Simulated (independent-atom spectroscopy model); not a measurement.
**X-ray reflectivity of CaF₂ / LiF / SiC**

Calculated: specular X-ray reflectivity by Parratt recursion with Névot-Croce roughness and Henke factors; no beam divergence or background; θ is the grazing angle of incidence, not 2θ. Photon energy 8047.8 eV; layers from the top.

```csv
layer,density (g/cm³),thickness (nm),roughness of its top (nm)
CaF₂,2.75,15.1,0.85
LiF,2.43,11.5,0.56
SiC,3.21,substrate,0.31
```

(θ (°), log₁₀ R): (0.090, -0.01), (0.130, -0.02), (0.170, -0.03), (0.210, -0.06), (0.250, -0.83), (0.290, -0.65), (0.330, -1.81), (0.370, -1.91), (0.410, -1.84), (0.450, -2.42), (0.490, -2.56), (0.530, -2.30), (0.570, -2.52), (0.610, -3.42), (0.650, -3.41), (0.690, -2.97), (0.730, -3.14), (0.770, -3.78), (0.810, -3.70), (0.850, -3.46), (0.890, -3.75), (0.930, -5.16), (0.970, -4.16), (1.010, -3.79), (1.050, -3.97), (1.090, -4.78), (1.130, -4.96), (1.170, -4.44), (1.210, -4.64), (1.250, -6.17), (1.290, -4.97), (1.330, -4.54), (1.370, -4.66), (1.410, -5.34), (1.450, -5.95), (1.490, -5.20), (1.530, -5.27), (1.570, -6.14), (1.610, -5.89), (1.650, -5.31), (1.690, -5.31), (1.730, -5.69), (1.770, -5.96), (1.810, -5.70), (1.850, -5.72), (1.890, -6.15), (1.930, -6.54), (1.970, -6.08), (2.010, -5.96), (2.050, -6.11)

The reflectivity stays below one half from 0.25° on. Away from its ends the grid shows 12 minima deeper than 0.02 in log₁₀ R, and log₁₀ R is -6.1 at 2.05°.
